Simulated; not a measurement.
AlN:
```yaml
crystal:
  lattice:
    - [0.00000, 2.17110, 2.17110]
    - [2.17110, 0.00000, 2.17110]
    - [2.17110, 2.17110, 0.00000]
  atoms:
    - { symbol: Al, position: [0.00000, 0.00000, 0.00000] }
    - { symbol: N, position: [0.25000, 0.25000, 0.25000] }
```

Tensor components refer to the Cartesian frame of this cell.

Give the high-frequency dielectric tensor and the Born effective charge tensors of the independent atoms from DFPT, the unnamed program at the LDA level (PAW).


ε∞:
```
4.54  0.00  0.00
0.00  4.54  0.00
0.00  0.00  4.54
```
Z* of atom 1 (Al), rows: field, columns: displacement, in e:
```
2.54  0.00  0.00
0.00  2.54  0.00
0.00  0.00  2.54
```
Z* of atom 2 (N), rows: field, columns: displacement, in e:
```
-2.54   0.00   0.00
 0.00  -2.54   0.00
 0.00   0.00  -2.54
```

Space group F-43m (zinc blende). The cell was relaxed with LDA under the symmetry of its start.

Potentials: the earlier of the program's two PAW sets. The files were generated under PBE; for other functionals the program regenerates the frozen cores, and for LDA and PBEsol the local potential too.
